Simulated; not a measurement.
MoN (rock salt), relaxed with PBE (plane waves, PAW): a = b = c = 4.3349 Å, α = β = γ = 90.00°.

ΔH_f (eV/atom): 0.00
B₀ by P(V) fit (GPa): 327

Q: The same phase is relaxed and computed with PBEsol in the same code. What are the cell and these values now?

A: a = b = c = 4.2920 Å, α = β = γ = 90.00°.

* **ΔH_f (eV/atom)**: -0.20
* **B₀ by P(V) fit (GPa)**: 359

Standing as an ambient phase not checked: MoN, rock salt. Began spin-polarised and lost the moments: MoN, rock salt with PBE; MoN, rock salt with PBEsol. Unstable at this level: MoN, rock salt with PBEsol. All cells were relaxed under the symmetry of their starts (and spin orders); stability against distortions was not tested throughout. Scalar-relativistic: spin–orbit coupling is off unless named, which matters more the heavier the elements.

Potentials: the later of the program's two PAW sets.

The program is a plane-wave DFT code.

Formation energies count from the lowest solids of the elements computed at the same level, not from gases.
